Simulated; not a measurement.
A run. Input:

Input:
```yaml
crystal:
  lattice:
    - [5.7094895479, 0.0, 0.0]
    - [-2.8547447739, 4.9445629911, 0.0]
    - [0.0, 0.0, 4.6151785218]
  atoms:
    - { symbol: K, position: [0.3333333333, 0.6666666667, 0.7164586614] }
    - { symbol: K, position: [0.6666666667, 0.3333333333, 0.2835413386] }
    - { symbol: Pd, position: [0.0, 0.0, 0.0] }
    - { symbol: F, position: [0.8373313657, 0.1626686343, 0.7736265527] }
    - { symbol: F, position: [0.1626686343, 0.8373313657, 0.2263734473] }
    - { symbol: F, position: [0.8373313657, 0.6746627314, 0.7736265527] }
    - { symbol: F, position: [0.1626686343, 0.3253372686, 0.2263734473] }
    - { symbol: F, position: [0.3253372686, 0.1626686343, 0.7736265527] }
    - { symbol: F, position: [0.6746627314, 0.8373313657, 0.2263734473] }
kpoints:
  mp_grid: { grid: [6, 6, 6] }
  band_path:
    path:
      - [[0.0, 0.0, 0.0], [0.5, 0.0, 0.0], [0.3333333333, 0.3333333333, 0.0], [0.0, 0.0, 0.0], [0.0, 0.0, 0.5], [0.5, 0.0, 0.5], [0.3333333333, 0.3333333333, 0.5], [0.0, 0.0, 0.5]]  # Γ-M-K-Γ-A-L-H-A
      - [[0.5, 0.0, 0.5], [0.5, 0.0, 0.0]]  # L-M
      - [[0.3333333333, 0.3333333333, 0.5], [0.3333333333, 0.3333333333, 0.0]]  # H-K
      - [VBM, CBM]
    npoints: 12
hamiltonian:
  xc: r2scan
  pseudopotentials: { kind: paw }
scf:
  n_extra_bands: 18
  convergence: { dr2_threshold: 0.0000000001 }
  occupations: { method: fixed }
checkpoint: { write: static.run }
output:
  forces: true
  stress: true
  eigenvalues: true
  cutoff_correction: 700 eV
  dos:
    e_range: [-15.0, 12.0]
    de: 0.05
    nscf_kmesh: { grid: [9, 9, 9] }
    projected: { site_lists: { cell: [F, K, Pd] } }
```

Output (shortened):

```
Pseudopotential: K, paw, valence charge 9
Pseudopotential: Pd, paw, valence charge 18
Pseudopotential: F, paw, valence charge 7
Functional definition: r2SCAN
Crystal: 9 atoms, lattice volume = 130.291 Å³
Basis set: ecut = 500 eV, 3353 PW (Γ), exchange–correlation on 180×180×144 points (64 copies of the dense FFT grid, shifted against one another)
Bands: 57, of which v1, the nominal top of the filled ones, is band 39 counted from 1 (38 counted from 0)
Symmetry: 12 space group operations
Space group: P-3m1 (ITA 164), of the structure as read, at distance tolerance 5.1e-5 Å
k-points: 34 of 216
SCF iter   1: F=—  HF=-14932.763871 eV  |F-HF|=—  |Δ(HF+E_count)|=         —  Δρ=1.25e-2  dr2=1.69e-1  dr2_τ=3.59e-1  ethr=1.77e-3  ⟨swp⟩=5.0  Hψ=6504  notcnv=0  defer=538
preconditioner: auto → Resta (q_TF=auto, 2.505 Å⁻¹)
SCF iter   2: F=—  HF=-14932.867027 eV  |F-HF|=—  |Δ(HF+E_count)|=   1.03e-1  Δρ=6.82e-3  dr2=3.73e-2  dr2_τ=1.16e-2  ethr=2.17e-4  ⟨swp⟩=2.1  Hψ=3434  notcnv=0  defer=544
SCF iter   3: F=—  HF=-14932.861688 eV  |F-HF|=—  |Δ(HF+E_count)|=   5.34e-3  Δρ=2.87e-3  dr2=4.41e-3  dr2_τ=7.36e-4  ethr=4.78e-5  ⟨swp⟩=2.0  Hψ=2212  notcnv=0  defer=544
SCF iter   4: F=—  HF=-14932.861406 eV  |F-HF|=—  |Δ(HF+E_count)|=   2.82e-4  Δρ=4.13e-4  dr2=1.73e-4  dr2_τ=2.40e-5  ethr=5.66e-6  ⟨swp⟩=2.0  Hψ=2555  notcnv=0  defer=544
SCF iter   5: F=—  HF=-14932.861416 eV  |F-HF|=—  |Δ(HF+E_count)|=   9.75e-6  Δρ=1.44e-4  dr2=1.45e-5  dr2_τ=2.69e-6  ethr=2.21e-7  ⟨swp⟩=2.0  Hψ=2895  notcnv=0  defer=544
SCF iter   6: F=—  HF=-14932.861428 eV  |F-HF|=—  |Δ(HF+E_count)|=   1.19e-5  Δρ=2.37e-5  dr2=6.83e-7  dr2_τ=2.85e-7  ethr=1.86e-8  ⟨swp⟩=3.0  Hψ=3295  notcnv=0  defer=396
SCF iter   7: F=—  HF=-14932.861362 eV  |F-HF|=—  |Δ(HF+E_count)|=   6.53e-5  Δρ=6.17e-6  dr2=3.91e-8  dr2_τ=6.91e-9  ethr=8.76e-10  ⟨swp⟩=2.0  Hψ=2776  notcnv=0  defer=373
SCF iter   8: F=—  HF=-14932.861363 eV  |F-HF|=—  |Δ(HF+E_count)|=   4.71e-8  Δρ=1.08e-6  dr2=9.43e-10  dr2_τ=1.55e-10  ethr=5.01e-11  ⟨swp⟩=2.0  Hψ=2508  notcnv=0  defer=373
SCF iter   9: F=-14932.861363 eV  HF=-14932.861363 eV  |F-HF|=9.09e-12  |Δ(HF+E_count)|=  8.13e-10  Δρ=2.42e-7  dr2=5.37e-11  dr2_τ=7.42e-12  ethr=1.00e-12  ⟨swp⟩=13.2  Hψ=12052  notcnv=0
SCF 1 converged in 9 iterations: F = -14932.861363 eV  dr2 = 5.37e-11
NSCF: frozen V_eff on 34 k-points
NSCF: frozen V_eff on 34 k-points
NSCF: frozen V_eff on 34 k-points
NSCF: frozen V_eff on 34 k-points
NSCF: frozen V_eff on 17 k-points
NSCF: frozen V_eff on 11 k-points
NSCF: frozen V_eff on 11 k-points
NSCF: frozen V_eff on 11 k-points
NSCF: frozen V_eff on 124 k-points
NSCF: frozen V_eff on 88 k-points
SCF converged after 9 iterations
Free energy (F): -14932.861363 eV
Harris-Foulkes:  -14932.861363 eV  (|F-HF|=9.09e-12)
Internal energy: -14932.861363 eV  (E = F + TS)
E sigma→0 (E₀):  -14932.861363 eV
Estimated correction to a cutoff of 700 eV: -0.048455 eV
Fermi energy:    2.895729 eV
--- Per-component energies (eV) ---
  E_band       = -873.561515
  E_kinetic    = 2259.191964
  E_local      = -8120.322128  (includes V_loc(G=0)·N_el)
  E_nonlocal   = 677.409879
  E_hartree    = 3161.245970
  E_xc         = -902.137931
  E_vxc        = -1299.501496  (∫ρ·V_xc dr)
  E_paw        = -6559.232688  (= ΣΔE_a)
  E_vpaw       = -803.083811  (= ΣTr[D̂ρ^β])
  E_aug_tail   = 0.006231  (compensation charges beyond the density's cutoff)
  E_vtau       = 90.245920  (kinetic-family band-sum trace: ∫τ·v_τ [+ j·A + Jᵃ·Aᵃ] dr)
  E_ewald      = -5447.989854
  E_core_change = -1.032806  (= ΣΔE_core)
  E_smearing   =  0.000000  (= −TS)
  E_closure    = 0.000000  (closes the sum)
  Σ components = -14932.861363   (vs F -14932.861363, Δ=0.00e0)
  [band-id]    e_kinetic+e_local+e_nonlocal+2·e_hartree+e_vxc+e_vpaw+e_augmentation_tail+e_vtau = -873.561500   (vs E_band -873.561515, Δ=1.45e-5)
--- Forces (eV/Å), atoms counted from 1 ---
  atom   1  K      0.00000000     0.00000000     0.00026728
  atom   2  K      0.00000000     0.00000000    -0.00026728
  atom   3  Pd     0.00000000     0.00000000     0.00000000
  atom   4  F      0.00055522    -0.00032056    -0.00029498
  atom   5  F     -0.00055522     0.00032056     0.00029498
  atom   6  F      0.00000000     0.00064111    -0.00029498
  atom   7  F      0.00000000    -0.00064111     0.00029498
  atom   8  F     -0.00055522    -0.00032056    -0.00029498
  atom   9  F      0.00055522     0.00032056     0.00029498
  max |Σ_I F_I| component: 2.06e-18 eV/Å
--- Stress (GPa, compression-positive) ---
       -0.004015       0.000000       0.000000
        0.000000      -0.004015       0.000000
        0.000000       0.000000       0.002325
  P = ⅓ Tr σ = -0.0019 GPa (-0.019 kbar)
--- Band table (eV; the first three rows and the last of 34) ---
  k-point 0: bands = ["-84.7589", "-49.5893", "-49.5893", "-49.4654", "-24.5541", "-24.4994", "-19.7513", "-19.2926", "-19.2926", "-19.2223", "-19.2223", "-19.1412", "-7.4107", "-7.4107", "-7.3552", "-7.2195", "-7.2195", "-7.1943", "-2.5210", "-2.5210", …
  k-point 1: bands = ["-84.7589", "-49.5892", "-49.5892", "-49.4655", "-24.5491", "-24.5010", "-19.7364", "-19.3092", "-19.3092", "-19.2043", "-19.2043", "-19.1661", "-7.4044", "-7.4044", "-7.3394", "-7.2375", "-7.2375", "-7.2065", "-2.5291", "-2.5291", …
  k-point 2: bands = ["-84.7589", "-49.5892", "-49.5892", "-49.4655", "-24.5373", "-24.5061", "-19.7022", "-19.3315", "-19.3315", "-19.2203", "-19.1794", "-19.1794", "-7.3847", "-7.3847", "-7.3057", "-7.2806", "-7.2806", "-7.2335", "-2.5445", "-2.5445", …
  k-point 33: bands = ["-84.7589", "-49.5892", "-49.5892", "-49.4656", "-24.5167", "-24.5167", "-19.5941", "-19.4025", "-19.4025", "-19.2101", "-19.2101", "-19.1679", "-7.3352", "-7.3352", "-7.3078", "-7.2199", "-7.2099", "-7.2099", "-2.6878", "-2.6878", …
```

Cost: roughly 3 core-minutes on shared cores.

The first step of the workflow began from a Materials Project structure, measured or hypothetical; the Crystallography Open Database files this formula in space group No. 164, but the cells were not matched. Whether it is the stable phase at ambient conditions was not checked. The cell was relaxed with r²SCAN under the symmetry of its start; its stability against distortions is not shown here. No spin polarisation was allowed. Spin–orbit coupling is left out wherever it is not named.

Potentials: the later of the program's two PAW sets.

The program is a plane-wave DFT code.
